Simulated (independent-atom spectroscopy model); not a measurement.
Calculated for a thin film: kinematic factor at the mean atomic weight, Rutherford cross section in the laboratory frame with L'Ecuyer screening, area = atoms × cross section. Energy loss, isotope splitting and nuclear resonances are left out, resolution is ideal, and atoms about as light as the ion give no peak. Conditions: 2 MeV ⁴He ions, scattering angle 160°.

Q: Which composition gives this spectrum?

```
energy (keV)  relative intensity
         442                 1.1
        1536                65.0
        1790               100.0
```

In this model the signal per atom, relative to the largest, is 0.00569 for the peak at 442, 0.217 for the peak at 1536, 1.00 for the peak at 1790.

A. CeCo₃B₂
B. Ce₂Co₇B₃
C. CeCo₁₂B₆
D. Ce₃Co₁₁B₄

A: A. Assignments: 442 B, 1536 Co, 1790 Ce. Intensity over signal per atom gives B 1.1/0.00569 ≈ 200, Co 65.0/0.217 ≈ 300, Ce 100.0/1.00 ≈ 100, in the ratio 2 : 3 : 1.
